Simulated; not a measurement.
An input:

Input:
```yaml
crystal:
  lattice:
    - [2.3795164938, 1.3738144882, 4.3309446602]
    - [-2.3795164938, 1.3738144882, 4.3309446602]
    - [0.0, -2.7476289765, 4.3309446602]
  atoms:
    - { symbol: Al, position: [0.6480268856, 0.6480268856, 0.6480268856] }
    - { symbol: Al, position: [0.3519731144, 0.3519731144, 0.3519731144] }
    - { symbol: Al, position: [0.8519731144, 0.8519731144, 0.8519731144] }
    - { symbol: Al, position: [0.1480268856, 0.1480268856, 0.1480268856] }
    - { symbol: O, position: [0.4435987297, 0.0564012703, 0.75] }
    - { symbol: O, position: [0.5564012703, 0.9435987297, 0.25] }
    - { symbol: O, position: [0.75, 0.4435987297, 0.0564012703] }
    - { symbol: O, position: [0.25, 0.5564012703, 0.9435987297] }
    - { symbol: O, position: [0.0564012703, 0.75, 0.4435987297] }
    - { symbol: O, position: [0.9435987297, 0.25, 0.5564012703] }
kpoints:
  mp_grid: { grid: [7, 7, 7] }
hamiltonian:
  xc: r2scan
  pseudopotentials: { kind: paw }
scf:
  occupations: { method: gaussian, width: 0.01 }
relax:
  f_tol: 0.01
  max_steps: 60
  cell: { stress_tol: 0.03 }
output: { eigenvalues: true }
```

Question: How many symmetry operations and irreducible k-points will the run report?

Answer: 12 operations, 44 of 343 k-points.

Question: With a cutoff of 500 eV, how many plane waves at Γ?

Answer: 2169.

It took roughly 60 core-seconds on shared server cores.

Space group R-3c (corundum). The cell was relaxed with r²SCAN under the symmetry of its start.

Potentials: the later of the program's two PAW sets.

The program is a plane-wave DFT code.
